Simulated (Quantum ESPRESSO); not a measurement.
Field gradients of CsCaBr$_{3}$ from the PAW reconstruction of the field gradient on a scalar-relativistic PBE ground state (a modified build of Quantum ESPRESSO, JTH datasets), 20 Ha, k-mesh 4×4×4 through Γ:

```xyz
5
Lattice="5.7087 0.0000 0.0000 0.0000 5.7087 0.0000 0.0000 0.0000 5.7087" Properties=species:S:1:pos:R:3 pbc="T T T"
Cs     0.0000     0.0000     0.0000
Ca     2.8543     2.8543     2.8543
Br     2.8543     0.0000     2.8543
Br     0.0000     2.8543     2.8543
Br     2.8543     2.8543     0.0000
```
The geometry is a computed Materials Project entry, not a measured one. It is CsCaBr3 in Pm-3m; whether this form has been observed was not checked. Stability against distortions was not tested.

Vzz is the sum of three terms, each taken along its main axis: the smooth valence density, the ions (nucleus and frozen core) with the augmentation charges of all other spheres, and the all-electron minus smooth density in the atom's own sphere. The split hangs on the datasets.  Cores are frozen. Against all-electron runs on small test molecules, this scheme's |Vzz| missed by −5 % on Br.

```tsv
site	smooth valence density	ions and other spheres	own sphere	Vzz (a.u.)
Br (atoms 3, 4, 5)	-0.191	0.214	(withheld)	(withheld)
```

### Question
What belongs in the gaps?

### Answer

- Br (atoms 3, 4, 5), own sphere: 0.920
- Br (atoms 3, 4, 5), Vzz (a.u.): 0.943
